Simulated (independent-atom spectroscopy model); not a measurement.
## Angle-resolved photoemission from 1.4 nm TiSi₂ on Al₂O₃

Model calculation of the angle-resolved photoelectron peak ratio of a uniform film on a substrate, with effective attenuation lengths from TPP-2M inelastic mean free paths (nominal band gaps) corrected for elastic scattering by the single-scattering albedo, Dirac-Hartree-Slater cross sections, magic-angle geometry in the dipole approximation. Angles are from the surface normal. Film TiSi₂ (3.73 g/cm³) on Al₂O₃ (3.95 g/cm³), photon energy 1486.7 eV, peaks Ti 2p3/2 (film) and O 1s (substrate).

Attenuation lengths: 1.90 nm for the film peak in the film, 1.77 nm for the substrate peak in the film and 2.06 nm in the substrate.

The ratio is R = R∞·[1 − exp(−d/(L_f cos θ))]/exp(−d/(L_s cos θ)), with L_f and L_s the first two lengths and R∞ = 0.4976 the ratio of the bulk signals, which holds the third.

| emission angle (°) | film/substrate ratio |
| --- | --- |
| 0 | 0.572 |
| 10 | 0.585 |
| 20 | 0.627 |
| 30 | 0.710 |
| 40 | 0.862 |
| 45 | 0.984 |
| 50 | 1.16 |
| 55 | 1.43 |
